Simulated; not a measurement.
ZnS (space group R3m)

```xyz
6
Lattice="1.8919 1.0923 9.2999 -1.8919 1.0923 9.2999 0.0000 -2.1846 9.2999" Properties=species:S:1:pos:R:3 pbc="T T T"
Zn     0.0000     0.0000     0.0004
Zn     0.0000     0.0000    21.6977
Zn     0.0000     0.0000    15.4963
S      0.0000     0.0000    25.5767
S      0.0000     0.0000    13.1735
S      0.0000     0.0000    19.3793
```

Equation-of-state scan: isotropic scaling of the cell above, V₀ being its volume. The atoms relax within the cell's symmetry.

Calculation: PBEsol (plane waves to 420 eV, PAW, scalar-relativistic). k mesh 10×10×10 (Γ-centred), Fermi-Dirac smearing 0.05 eV. Energies are smeared free energies. Stress and pressure are positive under compression. With the shape held, the modulus is that of even scaling; a crystal free to change shape is softer. This is one of several known forms of ZnS; the measured ambient cells at hand have space group No. 186 or 216. ZnS was relaxed with its symmetry unable to fall. ΔE is measured from the relaxed starting cell.

```
V (Å³/atom)  ΔE (meV/atom)
-----------  -------------
18.065                19.0
18.295                11.9
18.526                 6.6
18.757            withheld
18.987                 0.7
19.218                 0.0
19.449                 0.7
19.679                 2.6
19.910                 5.7
20.140                10.0
20.371                15.2
```

Task: Fit a third-order Birch-Murnaghan form (E₀, V₀, B₀, B₀′ free) to the given rows and predict ΔE at V = 18.757.

Result: Least squares on the 10 given rows: ΔE = E₀ + (9V₀B₀/16)·y²·[2 + (B₀′ − 4)y], y = (V₀/V)^(2/3) − 1, with V₀ = 19.219 Å³/atom, B₀ = 78.45 GPa (160.2 GPa = 1 eV/Å³; the term in eV is multiplied by 1000), B₀′ = 4.46, E₀ = 0.02 meV/atom; root-mean-square residual 0.03 meV/atom. At 18.757 the fit gives 2.9 meV/atom; the calculation gives 2.9 meV/atom, the same to the digits shown. For the pressure the fit gives 2.02 GPa against the computed 2.02 GPa.

(Under strain, the slope of the energy per volume gives the stress and its curvature an elastic modulus.)
